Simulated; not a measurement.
Level of theory: DFT PBE, scalar-relativistic, plane waves, PAW. All cells share a 420 eV cutoff and Γ-centred k meshes spaced at most about 0.3 Å⁻¹ (about 0.25 or finer for metals, 2π included). No spin polarisation.

These are static total energies at zero pressure.

Two relaxed structures of AgSb₂:

A. Space group P4_2/mnm (No. 136), tetragonal, a = 6.257 Å, c = 4.507 Å. Ag is surrounded by 6 Sb at 2.74–2.81 Å; Sb has 3 Ag at 2.74–2.81 Å.

B. Space group P4/mmm (No. 123), tetragonal, a = 4.438 Å, c = 4.172 Å. Ag is surrounded by 8 Sb at 3.05 Å; Sb has 4 Ag at 3.05 Å and 4 Sb at 3.14 Å.

Question: Which form is favoured at zero pressure, and by what margin per atom?

Answer: B is lower, by 253 meV/atom. A has the rutile type, space group P4_2/mnm (No. 136), 29.4 Å³/atom and no gap on its mesh; B has space group P4/mmm (No. 123), 27.4 Å³/atom and no gap. Counting Sb atoms around Ag (those within 1.25 times the shortest such distance or 1.15 times the sum of covalent radii), A has Ag 6 and B has Ag 8. The denser one is the lower, and pressure would at first widen the difference. Even the lower one lies +0.16 eV/atom against the reference forms of the elements (uncorrected), so neither is stable at this level. Both come from invented guesses.

Spin–orbit coupling, which can matter for Sb, is left out. Cells relaxed within their symmetry can be saddle points.
